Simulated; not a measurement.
CsGeI₃:
```cif
data_CsGeI3
_chemical_formula_sum 'Cs1 Ge1 I3'
_space_group_name_H-M_alt 'P 1'
_space_group_IT_number 1
_cell_length_a 6.10056
_cell_length_b 6.10056
_cell_length_c 6.10056
_cell_angle_alpha 88.383
_cell_angle_beta 88.383
_cell_angle_gamma 88.383
loop_
_space_group_symop_operation_xyz
  'x, y, z'
loop_
_atom_site_label
_atom_site_type_symbol
_atom_site_fract_x
_atom_site_fract_y
_atom_site_fract_z
_atom_site_occupancy
Cs1 Cs 0.59717 0.59717 0.59717 1
Ge1 Ge 0.12671 0.12671 0.12671 1
I1 I 0.09034 0.09034 0.58343 1
I2 I 0.09034 0.58343 0.09034 1
I3 I 0.58343 0.09034 0.09034 1
```

Relaxed with PBE.

Problem. Decompose the optical modes at the zone centre into irreducible representations, and say which are infrared and Raman allowed.

Solution. Point group 3m: Γ_opt = 3A1 + A2 + 4E. Infrared: A1, E. Raman: A1, E.

Problem. Assign frequencies (DFPT, PBE (plane waves, PAW); without the LO–TO term).

Solution. A1 18, E 26, A2 32, E 37, E 56, A1 65, E 107, A1 130 cm⁻¹.

Space group R3m. The first step of the workflow began from a Materials Project structure, measured or hypothetical; the Crystallography Open Database files this formula in space group No. 160, but the cells were not matched. Its standing as an ambient phase is unchecked. Symmetry was held in the PBE relaxation; of distortions, only those at the zone centre were tested. Scalar-relativistic: spin–orbit coupling is off unless named, which matters more the heavier the elements.

Potentials: the later of the program's two PAW sets.
